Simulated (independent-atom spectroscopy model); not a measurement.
Calculated thin-foil intensities (RBEB ionisation, xraylib yields and rates) for an ideal detector. Only a fixed set of main lines is modelled (Kα, Kβ; from Sc Lℓ, Lη, Lα, Lβ1-4,6,15, Lγ1-3; from Gd Mα and Mβ, which are rough), and Siegbahn partners within 80 eV are merged at their weighted mean. Lines under 0.5 % are left out. Conditions: 80 keV beam, spectrum up to 40 keV.

**Question.** Every element of the compound shows at least one peak. Which elements are present, and in what ratio?

```
energy (keV)  relative intensity
       1.902                 2.0
       1.996                0.59
       2.166                53.2
       2.257                19.1
       2.329                 4.3
       2.367                 1.3
       2.503                 3.7
       2.660                 1.1
       2.664                0.65
       2.838               100.0
       2.990                37.0
       3.062                 8.5
       3.087                0.69
       3.172                 8.1
       3.329                 3.1
       3.553                 1.5
      16.521                 6.0
      16.615                11.5
      18.617                 2.9
      21.020                 7.9
      21.177                15.0
      23.809                 4.0
      24.299                0.68
```

In this model the signal per atom, relative to the largest, is 1.00 for the peak at 2.166, 0.939 for the peak at 2.838.

**Answer.** NbPd₂. Assignments: 1.902 Nb Lℓ, 1.996 Nb Lη, 2.166 Nb Lα1,2, 2.257 Nb Lβ1, 2.329 Nb Lβ3,4, 2.367 Nb Lβ2,15, 2.503 Pd Lℓ, 2.660 Pd Lη, 2.664 Nb Lγ2,3, 2.838 Pd Lα1,2, 2.990 Pd Lβ1, 3.062 Pd Lβ3,4, 3.087 Pd Lβ6, 3.172 Pd Lβ2,15, 3.329 Pd Lγ1, 3.553 Pd Lγ2,3, 16.521 Nb Kα2, 16.615 Nb Kα1, 18.617 Nb Kβ1,3, 21.020 Pd Kα2, 21.177 Pd Kα1, 23.809 Pd Kβ1,3, 24.299 Pd Kβ2. Intensity over signal per atom gives Nb 53.2/1.00 ≈ 53, Pd 100.0/0.939 ≈ 110, in the ratio 1 : 2.
